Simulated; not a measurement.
The calculation used an electronic-structure code, DFT PBE, scalar-relativistic, plane waves, PAW.

Cutoff 420 eV; k points 10×10×10 on the computed 6-atom cell (Γ-centred); Gaussian smearing, width 0.10 eV; no spin polarisation.

Structure with the computed forces (eV/Å) in the last three columns:

```xyz
6
Lattice="-2.2390 3.5966 3.7301 2.2390 -3.5966 3.7301 2.2390 3.5966 -3.7301" Properties=species:S:1:pos:R:3:forces:R:3 pbc="T T T" pressure_GPa=7.07
Be    0.0000    1.7983    0.2616    0.0000    0.0000   -0.0920
Be    2.2390    1.7983    3.4685    0.0000    0.0000    0.0920
Cd    0.0000    4.1096    2.5816    0.0000   -1.1750   -0.6690
Cd    2.2390    3.0836   -1.1485    0.0000    1.1750   -0.6690
Cd    2.2390   -0.5130    1.1485    0.0000    1.1750    0.6690
Cd    0.0000    0.5130    4.8787    0.0000   -1.1750    0.6690
```

Stress tensor (GPa, compression positive):

```
 4.78  0.00  0.00
 0.00  5.91  0.00
 0.00  0.00 10.52
```

Timing: the PBE single point behind this (6 atoms in its input) took 55 s (wall time) on one thread (processor not recorded). The program was a development build.
